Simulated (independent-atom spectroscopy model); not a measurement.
X-ray reflectivity of Ti / Si

Simulated: specular X-ray reflectivity by Parratt recursion with Névot-Croce roughness and Henke factors; no beam divergence or background; θ is the grazing angle of incidence, not 2θ. Photon energy 8047.8 eV; layers from the top.

```
layer  density (g/cm³)  thickness (nm)  roughness of its top (nm)
   Ti              4.2            8.33                       0.76
   Si             2.33       substrate                       0.36
```

| θ (°) | log₁₀ R |
| --- | --- |
| 0.1 | -0.03 |
| 0.15 | -0.05 |
| 0.2 | -0.08 |
| 0.25 | -0.37 |
| 0.3 | -0.64 |
| 0.35 | -0.92 |
| 0.4 | -1.24 |
| 0.45 | -1.61 |
| 0.5 | -2.05 |
| 0.55 | -2.57 |
| 0.6 | -3.06 |
| 0.65 | -3.11 |
| 0.7 | -2.96 |
| 0.75 | -2.89 |
| 0.8 | -2.91 |
| 0.85 | -3.01 |
| 0.9 | -3.19 |
| 0.95 | -3.44 |
| 1 | -3.81 |
| 1.05 | -4.35 |
| 1.1 | -5.05 |
| 1.15 | -4.77 |
| 1.2 | -4.39 |
| 1.25 | -4.23 |
| 1.3 | -4.18 |
| 1.35 | -4.23 |
| 1.4 | -4.36 |
| 1.45 | -4.57 |
| 1.5 | -4.89 |
| 1.55 | -5.39 |
| 1.6 | -6.28 |
| 1.65 | -6.20 |
| 1.7 | -5.60 |
| 1.75 | -5.35 |
| 1.8 | -5.26 |
| 1.85 | -5.26 |
| 1.9 | -5.34 |
| 1.95 | -5.49 |
| 2 | -5.70 |
| 2.05 | -5.97 |

The reflectivity stays below one half from 0.25° on. Away from its ends the grid shows 3 minima deeper than 0.02 in log₁₀ R, and log₁₀ R is -6.0 at 2.05°.
